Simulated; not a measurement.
## Electric field gradients in Li3MgPCO7

The cell is a computed structure from the Materials Project (it need not be an observed phase), atoms as given.

Space group P2_1 (No. 4); a = 5.0675, b = 6.4249, c = 8.3151 Å, β = 92.16°.

```
site  Wyckoff  site symmetry       x       y       z
 Li1       2a              1  0.9826  0.4979  0.0004
 Li2       2a              1  0.5438  0.1832  0.1721
 Li3       2a              1  0.5532  0.4431  0.4979
  Mg       2a              1  0.9767  0.7487  0.2805
   P       2a              1  0.0365  0.2473  0.3328
   C       2a              1  0.4972  0.7404  0.1395
 O13       2a              1  0.6755  0.7305  0.0310
 O14       2a              1  0.2512  0.7692  0.0948
 O15       2a              1  0.9105  0.0622  0.2342
 O16       2a              1  0.9904  0.4435  0.2297
 O17       2a              1  0.5653  0.7266  0.2915
 O18       2a              1  0.3363  0.2076  0.3672
 O19       2a              1  0.8909  0.2745  0.4928
```

One atom of each set is listed.

The numbers come from a DFT calculation (PBE, plane waves and PAW, scalar-relativistic, 420 eV cutoff, Γ-centred 5×4×3 k-points, Fermi–Dirac smearing 0.02 eV).

C_Q = eQV_zz/h, which is 24.18 MHz for Q = 1 b and V_zz = 10²¹ V/m²; η = (V_xx − V_yy)/V_zz.

⁷Li: I = 3/2, Q = -40.10 mb; Mg-25: I = 5/2, Q = 199.4 mb; 17O: I = 5/2, Q = -25.58 mb. Nuclear quadrupole moments: year-2017 set (Pyykkö).

| site | atoms | first shell | V_zz (10²¹ V/m²) | η | C_Q (MHz) |
| --- | --- | --- | --- | --- | --- |
| Li1 | 2 | 6 O at 1.94–2.46 Å | -0.20 | 0.50 | 0.190 |
| Li2 | 2 | 3 O at 1.97–2.06 Å; also 6 O at 2.55–3.22 Å | 0.34 | 0.16 | -0.328 |
| Li3 | 2 | 5 O at 2.03–2.51 Å | -0.18 | 0.72 | 0.176 |
| Mg | 2 | 5 O at 1.98–2.12 Å | -1.16 | 0.67 | -5.61 |
| P | 2 | 4 O at 1.54–1.57 Å | 0.65 | 0.96 | – |
| C | 2 | 3 O at 1.30 Å | 2.42 | 0.10 | – |
| O13 | 2 | 1 C at 1.30 Å, 2 Li at 2.01–2.18 Å; also 2 Li at 2.46–3.22 Å, 1 Mg at 2.53 Å | 11.76 | 0.82 | -7.28 |
| O14 | 2 | 1 C at 1.30 Å, 1 Li at 2.03 Å, 1 Mg at 2.12 Å; also 3 Li at 2.33–3.10 Å | 12.27 | 0.73 | -7.59 |
| O15 | 2 | 1 P at 1.57 Å, 2 Li at 2.06–2.09 Å, 1 Mg at 2.08 Å | 8.82 | 0.22 | -5.45 |
| O16 | 2 | 1 P at 1.54 Å, 1 Li at 1.94 Å, 1 Mg at 2.01 Å; also 1 Li at 2.84 Å | 8.72 | 0.13 | -5.39 |
| O17 | 2 | 1 C at 1.30 Å, 1 Mg at 2.09 Å, 1 Li at 2.33 Å; also 2 Li at 2.51–3.10 Å, 1 Mg at 2.98 Å | 11.90 | 0.86 | -7.36 |
| O18 | 2 | 1 P at 1.56 Å, 3 Li at 1.97–2.14 Å | 8.39 | 0.10 | -5.19 |
| O19 | 2 | 1 P at 1.56 Å, 1 Mg at 1.98 Å, 1 Li at 2.03 Å; also 2 Li at 3.10–3.19 Å | 9.13 | 0.20 | -5.65 |

At O15, O16, O18 and O19 V_zz points along its shortest bond, to P (within 3°) in each case. At Li2 and C V_zz stands upright on the plane through its three neighbours (within 6°) in each case. At Li1 V_zz points along its shortest bond, to O (within 10°).

P, C have no stable isotope with a ground-state quadrupole moment in the table, so no C_Q is given.

The largest force is 0.6 eV/Å, so the atoms aren't at the calculated equilibrium and relaxing them would move these values. With these PAW files V_zz is typically within 2 to 3 % of all-electron values, but misses above 10 % occur on Li. Where η is near 1 the sign of V_zz means little.

A run of the calculation behind this (26 atoms in its input) needed 1.9 min of wall time on one thread of Arm Neoverse V1. Launch command: `dft run input.yaml --threads 1 --pin off --max-ram 2560MiB --backend cpu --events-out ev --progress --plain --runs-dir out`. The host was shared, so the time is rough. The program was a development build.
